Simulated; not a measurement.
Input file for the program:

Input:
```yaml
crystal:
  lattice:
    - [-1.8814016884, 1.8814016884, 4.3679035305]
    - [1.8814016884, -1.8814016884, 4.3679035305]
    - [1.8814016884, 1.8814016884, -4.3679035305]
  atoms:
    - { symbol: Ti, position: [0.0, 0.0, 0.0] }
    - { symbol: Ga, position: [0.75, 0.25, 0.5] }
    - { symbol: Ga, position: [0.25, 0.75, 0.5] }
    - { symbol: Ga, position: [0.5, 0.5, 0.0] }
kpoints:
  mp_grid: { grid: [15, 15, 15] }
hamiltonian:
  xc: r2scan
  pseudopotentials: { paw: { folder: ./paw }, kind: paw }
scf:
  occupations: { method: gaussian, width: 0.1 }
relax:
  f_tol: 0.01
  max_steps: 60
  cell: { stress_tol: 0.015 }
output: { eigenvalues: true }
```

Output (shortened):

```
Pseudopotential: Ti, paw, valence charge 12
Pseudopotential: Ga, paw, valence charge 13
Functional definition: r2SCAN
Crystal: 4 atoms, lattice volume = 61.844 Å³
Basis set: ecut = 500 eV, 1603 PW (Γ), exchange–correlation on 160×160×160 points (64 copies of the dense FFT grid, shifted against one another)
Bands: 31, of which v1, the nominal top of the filled ones, is band 26 counted from 1 (25 counted from 0)
Symmetry: 16 space group operations
Space group: I4/mmm (ITA 139), of the structure as read, at distance tolerance 4.0e-5 Å
k-points: 288 of 3375
SCF iter   1: F=—  HF=-13876.845006 eV  |F-HF|=—  |Δ(HF+E_count)|=         —  Δρ=4.34e-2  dr2=1.88e0  dr2_τ=2.23e-2  ethr=3.10e-3  ⟨swp⟩=4.4  Hψ=30213  notcnv=0
preconditioner: auto → Kerker (q_TF=auto, 2.642 Å⁻¹)
SCF iter   2: F=—  HF=-13876.747833 eV  |F-HF|=—  |Δ(HF+E_count)|=   9.72e-2  Δρ=3.07e-2  dr2=3.89e-1  dr2_τ=2.16e-2  ethr=3.10e-3  ⟨swp⟩=3.0  Hψ=18488  notcnv=0  defer=327
SCF iter   3: F=—  HF=-13876.784004 eV  |F-HF|=—  |Δ(HF+E_count)|=   3.62e-2  Δρ=1.58e-2  dr2=1.86e-1  dr2_τ=1.86e-3  ethr=7.63e-4  ⟨swp⟩=3.0  Hψ=17244  notcnv=0  defer=327
SCF iter   4: F=—  HF=-13876.796103 eV  |F-HF|=—  |Δ(HF+E_count)|=   1.21e-2  Δρ=2.97e-3  dr2=6.53e-3  dr2_τ=2.35e-4  ethr=3.65e-4  ⟨swp⟩=2.0  Hψ=15967  notcnv=0  defer=327
SCF iter   5: F=—  HF=-13876.797382 eV  |F-HF|=—  |Δ(HF+E_count)|=   1.28e-3  Δρ=9.80e-4  dr2=6.13e-4  dr2_τ=1.03e-5  ethr=1.28e-5  ⟨swp⟩=2.0  Hψ=10614  notcnv=0  defer=327
SCF iter   6: F=—  HF=-13876.797632 eV  |F-HF|=—  |Δ(HF+E_count)|=   2.49e-4  Δρ=4.49e-4  dr2=1.47e-4  dr2_τ=2.65e-6  ethr=1.20e-6  ⟨swp⟩=2.0  Hψ=14783  notcnv=0  defer=327
SCF iter   7: F=—  HF=-13876.797598 eV  |F-HF|=—  |Δ(HF+E_count)|=   3.42e-5  Δρ=2.40e-4  dr2=2.63e-5  dr2_τ=2.90e-7  ethr=2.88e-7  ⟨swp⟩=2.0  Hψ=14735  notcnv=0  defer=327
SCF iter   8: F=—  HF=-13876.797605 eV  |F-HF|=—  |Δ(HF+E_count)|=   7.45e-6  Δρ=6.22e-5  dr2=1.54e-6  dr2_τ=2.71e-8  ethr=5.16e-8  ⟨swp⟩=2.0  Hψ=15100  notcnv=0  defer=326
SCF iter  11: F=-13876.797606 eV  HF=-13876.797606 eV  |F-HF|=1.22e-8  |Δ(HF+E_count)|=   1.80e-7  Δρ=4.80e-6  dr2=9.43e-9  dr2_τ=1.47e-10  ethr=1.96e-10  ⟨swp⟩=8.7  Hψ=36119  notcnv=0
SCF 1 converged in 11 iterations: F = -13876.797606 eV  dr2 = 9.43e-9
relax step   1: F+E_penalty+E_count = -13876.79760590 eV  Δ(F+E_penalty+E_count) = +0.000e0 eV  max|allowed force component| = 1.735e-18 eV/Å  Δτ_max = 0.0000 Å  P = -0.021 GPa  Ω = 61.844 Å³  (11 SCF iters, dr2 threshold 1.00e-7 eV, accepted)
Crystal: 4 atoms, lattice volume = 61.829 Å³
iter 1 solved again at ethr=6.22e-10 eV; its pass at ethr=3.10e-3 eV (dr2=3.17e-7 eV) is discarded
SCF iter   1: F=—  HF=-13876.797613 eV  |F-HF|=—  |Δ(HF+E_count)|=         —  Δρ=1.47e-5  dr2=3.14e-7  dr2_τ=7.04e-7  ethr=6.22e-10  ⟨swp⟩=2.1  Hψ=39324  notcnv=0
preconditioner: auto → Kerker (q_TF=auto, 2.642 Å⁻¹)
SCF iter   2: F=—  HF=-13876.797615 eV  |F-HF|=—  |Δ(HF+E_count)|=   1.67e-6  Δρ=7.41e-6  dr2=6.20e-8  dr2_τ=2.16e-9  ethr=6.16e-10  ⟨swp⟩=2.0  Hψ=16274  notcnv=0
SCF iter   3: F=—  HF=-13876.797615 eV  |F-HF|=—  |Δ(HF+E_count)|=   8.90e-9  Δρ=4.22e-6  dr2=2.19e-8  dr2_τ=1.62e-10  ethr=1.22e-10  ⟨swp⟩=1.7  Hψ=9333  notcnv=0
SCF iter   4: F=-13876.797615 eV  HF=-13876.797615 eV  |F-HF|=7.69e-10  |Δ(HF+E_count)|=   4.03e-9  Δρ=1.51e-6  dr2=1.27e-9  dr2_τ=1.62e-11  ethr=2.62e-12  ⟨swp⟩=2.6  Hψ=33558  notcnv=0
SCF 2 converged in 4 iterations: F = -13876.797615 eV  dr2 = 1.27e-9
relax step   2: F+E_penalty+E_count = -13876.79761473 eV  Δ(F+E_penalty+E_count) = -8.828e-6 eV  max|allowed force component| = 2.602e-18 eV/Å  Δτ_max = 0.0000 Å  P = +0.006 GPa  Ω = 61.829 Å³  energy of the carried Pulay correction = +8.159e-6 eV  (4 SCF …
Crystal: 4 atoms, lattice volume = 61.829 Å³
iter 1 solved again at ethr=1.15e-9 eV; its pass at ethr=3.10e-3 eV (dr2=5.87e-7 eV) is discarded
SCF iter   1: F=—  HF=-13876.797608 eV  |F-HF|=—  |Δ(HF+E_count)|=         —  Δρ=1.40e-6  dr2=1.19e-9  dr2_τ=5.83e-11  ethr=1.15e-9  ⟨swp⟩=3.3  Hψ=58270  notcnv=0
preconditioner: auto → Kerker (q_TF=auto, 2.642 Å⁻¹)
SCF iter   2: F=—  HF=-13876.797608 eV  |F-HF|=—  |Δ(HF+E_count)|=   1.01e-9  Δρ=7.49e-7  dr2=4.08e-10  dr2_τ=1.70e-11  ethr=2.34e-12  ⟨swp⟩=2.0  Hψ=16265  notcnv=0
SCF iter   3: F=—  HF=-13876.797608 eV  |F-HF|=—  |Δ(HF+E_count)|=  8.37e-11  Δρ=5.24e-7  dr2=2.04e-10  dr2_τ=2.11e-12  ethr=1.00e-12  ⟨swp⟩=2.5  Hψ=14463  notcnv=0
SCF iter   4: F=—  HF=-13876.797608 eV  |F-HF|=—  |Δ(HF+E_count)|=  2.18e-10  Δρ=2.39e-7  dr2=6.09e-11  dr2_τ=1.81e-12  ethr=1.00e-12  ⟨swp⟩=2.0  Hψ=10780  notcnv=0
SCF iter   5: F=-13876.797608 eV  HF=-13876.797608 eV  |F-HF|=7.28e-12  |Δ(HF+E_count)|=  1.09e-11  Δρ=8.71e-8  dr2=3.37e-12  dr2_τ=9.17e-14  ethr=1.00e-12  ⟨swp⟩=4.0  Hψ=38633  notcnv=0
SCF 3 converged in 5 iterations: F = -13876.797608 eV  dr2 = 3.37e-12
relax step   3: F+E_penalty+E_count = -13876.79760807 eV  Δ(F+E_penalty+E_count) = +6.655e-6 eV  max|allowed force component| = 4.337e-18 eV/Å  Δτ_max = 0.0000 Å  P = +0.006 GPa  Ω = 61.829 Å³  stress off target by 9.11e-3 GPa  SCF on the basis re-selected at …
basis re-selected at this cell: Δ(F+E_penalty+E_count) = +6.655e-6 eV, ΔP =  0.000 GPa vs the last step
the relaxation is at rest under the 16 symmetry operations that the run kept from its start: a minimum is not shown …
SCF converged after 5 iterations
Stability not checked: this state was not tested for a lower state beside it, because too few of the mixer's solves of this state at the end of the SCF gave a …
Free energy (F): -13876.797608 eV
Harris-Foulkes:  -13876.797608 eV  (|F-HF|=7.28e-12)
Internal energy: -13876.791346 eV  (E = F + TS)
E sigma→0 (E₀):  -13876.794477 eV
Entropy (-TS):   -0.006262 eV (-1.566 meV/atom)
Fermi energy:    12.957493 eV
--- Per-component energies (eV) ---
  E_band       = -174.149049
  E_kinetic    = 616.789471
  E_local      = -4170.347107  (includes V_loc(G=0)·N_el)
  E_nonlocal   = -216.828212
  E_hartree    = 2673.213418
  E_xc         = -286.710864
  E_vxc        = -337.656236  (∫ρ·V_xc dr)
  E_paw        = -7063.190352  (= ΣΔE_a)
  E_vpaw       = -1432.666237  (= ΣTr[D̂ρ^β])
  E_aug_tail   = 0.000077  (compensation charges beyond the density's cutoff)
  E_vtau       = 20.132321  (kinetic-family band-sum trace: ∫τ·v_τ [+ j·A + Jᵃ·Aᵃ] dr)
  E_ewald      = -5427.505124
  E_core_change = -2.212652  (= ΣΔE_core)
  E_smearing   = -0.006262  (= −TS)
  E_closure    =  0.000000  (closes the sum)
  Σ components = -13876.797608   (vs F -13876.797608, Δ=0.00e0)
  [band-id]    e_kinetic+e_local+e_nonlocal+2·e_hartree+e_vxc+e_vpaw+e_augmentation_tail+e_vtau = -174.149087   (vs E_band -174.149049, Δ=-3.85e-5)
--- Forces (eV/Å), atoms counted from 1 ---
  atom   1  Ti     0.00000000     0.00000000     0.00000000
  atom   2  Ga     0.00000000     0.00000000     0.00000000
  atom   3  Ga     0.00000000     0.00000000     0.00000000
  atom   4  Ga     0.00000000     0.00000000     0.00000000
  max |Σ_I F_I| component: 3.47e-18 eV/Å
--- Stress (GPa, compression-positive) ---
        0.004358       0.000000       0.000000
        0.000000       0.004358       0.000000
        0.000000       0.000000       0.009107
  P = ⅓ Tr σ = 0.0059 GPa (0.059 kbar)
--- Band table (eV; the first three rows and the last of 288) ---
  k-point 0: bands = ["-46.2169", "-21.4659", "-21.4659", "-21.3981", "-2.6459", "-2.5104", "-2.4711", "-2.3241", "-2.3241", "-2.2790", "-2.2790", "-2.2193", "-2.2034", "-2.2032", "-2.0694", "-2.0393", "-2.0393", "-2.0170", "-1.8519", "0.9355", "8.8082", …
  k-point 1: bands = ["-46.2167", "-21.4677", "-21.4672", "-21.3979", "-2.6322", "-2.4982", "-2.4606", "-2.3314", "-2.3158", "-2.2807", "-2.2795", "-2.2130", "-2.1998", "-2.1988", "-2.0771", "-2.0507", "-2.0374", "-2.0245", "-1.8703", "1.0386", "8.8803", …
  k-point 2: bands = ["-46.2162", "-21.4725", "-21.4708", "-21.3972", "-2.5986", "-2.4639", "-2.4287", "-2.3483", "-2.2932", "-2.2862", "-2.2815", "-2.1944", "-2.1918", "-2.1881", "-2.0962", "-2.0818", "-2.0457", "-2.0440", "-1.9128", "1.3475", "9.0728", …
  k-point 287: bands = ["-46.2166", "-21.4676", "-21.4659", "-21.4013", "-2.6254", "-2.5699", "-2.4843", "-2.4841", "-2.3955", "-2.3324", "-2.2163", "-2.1964", "-2.1059", "-2.1041", "-2.0488", "-2.0415", "-2.0203", "-1.9703", "-1.8623", "2.6027", "3.8590", …
--- Relaxed structure (2 steps of the walk, 2 accepted, 1 SCFs on fresh bases) ---
  F+E_penalty+E_count = -13876.79760807 eV   max|allowed force component| = 4.337e-18 eV/Å   (the final SCF, on the basis selected at the relaxed cell)
  cell:  # Å, volume = 61.8292 Å³
    - [-1.881254889559214, 1.881254889559214, 4.367553107355597]
    - [1.881254889559214, -1.881254889559214, 4.367553107355597]
    - [1.881254889559214, 1.881254889559214, -4.367553107355597]
  atoms:
    - { symbol: Ti, position: [0.0, 0.0, 0.0] }
    - { symbol: Ga, position: [0.75, 0.25000000000000006, 0.5] }
    - { symbol: Ga, position: [0.25000000000000006, 0.75, 0.5] }
    - { symbol: Ga, position: [0.5, 0.5, 0.0] }
```

Cost: roughly 5 core-minutes on shared cores.

The workflow started from a Materials Project entry (that database holds measured and hypothetical structures alike); the Crystallography Open Database files this formula in space group No. 139, but the cells were not matched. Its standing as an ambient phase is unchecked. Symmetry was held in the r²SCAN relaxation; whether a distortion lowers the energy is not shown. No spin polarisation was allowed. Spin–orbit coupling is left out wherever it is not named.

Potentials: the earlier of the program's two PAW sets. The files were generated under PBE; for other functionals the program regenerates the frozen cores, and for LDA and PBEsol the local potential too.

The program is a plane-wave DFT code.
